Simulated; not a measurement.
NbIr (L1₀ or tetragonal B2, space group No. 123) at seven volumes, DFT-PBE with PAW potentials, shape and atoms relaxed at each. One row is withheld.

```csv
V (Å³/atom),P (GPa)
14.611,29.96
15.093,18.31
15.575,?
16.056,0.00
16.538,-7.14
17.020,-13.18
17.501,-18.29
```

Q: Fit the shown pressures and predict the withheld one.

A: P = (3/2)B₀(x^(7/2) − x^(5/2))[1 + (3/4)(B′ − 4)(x − 1)] with x = (V₀/V)^(2/3). Least squares on the six rows gives V₀ = 16.056 Å³/atom, B₀ = 257 GPa, B′ = 4.46. At V = 15.575, x = 1.0205 and P = 8.37 GPa. The run itself gave 8.41 GPa.

Space group P4/mmm (L1₀ or tetragonal B2). The workflow started from an entry of the Crystallography Open Database (COD). Its standing as an ambient phase is unchecked. Symmetry was held in the PBE relaxation; its stability against distortions is not shown here. No spin polarisation was allowed. Scalar-relativistic: spin–orbit coupling is off unless named, which matters more the heavier the elements.

Potentials: the later of the program's two PAW sets.
